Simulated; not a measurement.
Hf$_{2}$C:
Space group P4/nmm, origin choice 1 (No. 129); a = 3.584 Å, b = 3.584 Å, c = 6.795 Å, α = 90.00°, β = 90.00°, γ = 90.00°

```csv
atom,site,symmetry,x,y,z
Hf,2a,-4m2,0.0000,0.0000,0.0000
Hf,2c,4mm,0.5000,0.0000,0.3692
C,2c,4mm,0.0000,0.5000,0.2708
```

This is the PBEsol-relaxed structure.

**Question.** All from PBEsol (plane waves, PAW), unless another level is named. Estimate the highest zone-centre frequency.

**Answer.** 417 cm⁻¹.

**Question.** And the bulk modulus (Birch–Murnaghan fit)?

**Answer.** 178 GPa.

A made-up cell: these elements were put on the sites of a structure type; neither database checked (COD, Materials Project) lists it. Whether it is the stable phase at ambient conditions was not checked. Symmetry was held in the PBEsol relaxation; of distortions, only those at the zone centre were tested. The run is not spin-polarised. As this level gives no gap, phonon frequencies hold no LO–TO term and depend on the k-mesh and smearing (Fermi–Dirac, 0.1 eV here). Scalar-relativistic: spin–orbit coupling is off unless named, which matters more the heavier the elements.

Potentials: the earlier of the program's two PAW sets. The files were generated under PBE; for other functionals the program regenerates the frozen cores, and for LDA and PBEsol the local potential too.
